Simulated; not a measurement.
The relaxed structure here is a generated cell of WS2: the first start was made by a random draw of sites in a space group, and the end was not matched to a known phase here, so it may be hypothetical. Known forms of WS2 include space group No. 194.

The end point of a relaxation of WS₂. All values below come from r2SCAN (plane waves to 500 eV, PAW, scalar-relativistic).

```
CELL_PARAMETERS angstrom
      3.22369     0.00000     0.00000
      0.00000     4.57572     0.00000
     -1.19034     0.00000     4.08379
ATOMIC_POSITIONS crystal
  S  0.75504 0.00000 0.65389
  S  0.10088 0.50000 0.21481
  W  0.09437 0.00000 0.24339
```

**Question.** Find the space group and the Wyckoff positions (tolerance 0.01 Å).

**Answer.** Space group Pm (No. 6); a = 3.2237 Å, b = 4.5757 Å, c = 4.2537 Å, α = 90.00°, β = 106.25°, γ = 90.00°

| atom | site | symmetry | x | y | z |
|---|---|---|---|---|---|
| S | 1a | m | 0.7550 | 0.0000 | 0.6539 |
| S | 1b | m | 0.1009 | 0.5000 | 0.2148 |
| W | 1a | m | 0.0944 | 0.0000 | 0.2434 |

**Question.** Give the shortest distances between elements (the closest pairs, up to four, under 3.6 Å).

**Answer.** S–W 2.29 Å; S–S 3.22 Å; W–W 3.22 Å.

| Item | Result |
|---|---|
| Volume per atom | 20.08 Å³ |
| Density | 6.84 g/cm³ |
| Band gap | no gap (metallic) |
| Density of states at the Fermi level | about 0.35 states/eV/atom (0.05 eV Fermi–Dirac broadening, 15×10×11 k-mesh) |

The run was done without spin polarisation, so magnetic order was not tested.

The run could not lose the symmetry of its start; a randomly shaken copy of 6 atoms returns to this structure.
